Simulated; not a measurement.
Consider the following.

ZnS:
```cif
data_S2Zn2
_chemical_formula_sum 'Zn2 S2'
_space_group_name_H-M_alt 'P63/mmc'
_space_group_IT_number 194
_space_group_name_Hall '-P 6c 2c'
_cell_length_a 3.58955
_cell_length_b 3.58955
_cell_length_c 5.88016
_cell_angle_alpha 90.000
_cell_angle_beta 90.000
_cell_angle_gamma 120.000
loop_
_atom_site_label
_atom_site_type_symbol
_atom_site_symmetry_multiplicity
_atom_site_Wyckoff_symbol
_atom_site_fract_x
_atom_site_fract_y
_atom_site_fract_z
_atom_site_occupancy
Zn1 Zn 2 a 0.00000 0.00000 0.00000 1
S1 S 2 c 0.33333 0.66667 0.25000 1
```

This is the r²SCAN-relaxed structure.

Task: All from r²SCAN in a plane-wave PAW code, unless another level is named. Estimate the Bader charges.

Result: Zn +1.04, S -1.04 e.

Space group P6_3/mmc (NiAs type). The start of the workflow was typed in or built on a structure type; neither database checked (COD, Materials Project) lists it. It is not the phase usual at ambient conditions (space group No. 186, 216). The cell was relaxed with r²SCAN under the symmetry of its start; its stability against distortions is not shown here.

Potentials: the later of the program's two PAW sets.
